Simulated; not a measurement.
Input:

K$_{2}$Se:
```xyz
3
Lattice="0.0000 3.8056 3.8056 3.8056 0.0000 3.8056 3.8056 3.8056 0.0000" Properties=species:S:1:pos:R:3 pbc="T T T"
K      1.9028     1.9028     1.9028
K      5.7083     5.7083     5.7083
Se     0.0000     0.0000     0.0000
```

This is the PBEsol-relaxed structure.

Question: All from DFT-PBEsol with PAW potentials, unless another level is named. Give the Bader charges.

Answer: K +0.74, Se -1.49 e.

Question: And the Born charges (a third of the trace)?

Answer: K +0.95, Se -1.91 e.

Question: What about the electronic dielectric constant ε∞ (DFPT)?

Answer: 3.36.

Space group Fm-3m (anti-fluorite). The workflow started from a Materials Project entry (that database holds measured and hypothetical structures alike); the Crystallography Open Database files this formula in space group No. 225, but the cells were not matched. Its standing as an ambient phase is unchecked. Symmetry was held in the PBEsol relaxation; its stability against distortions is not shown here. Spin–orbit coupling is left out wherever it is not named.

Potentials: the later of the program's two PAW sets.
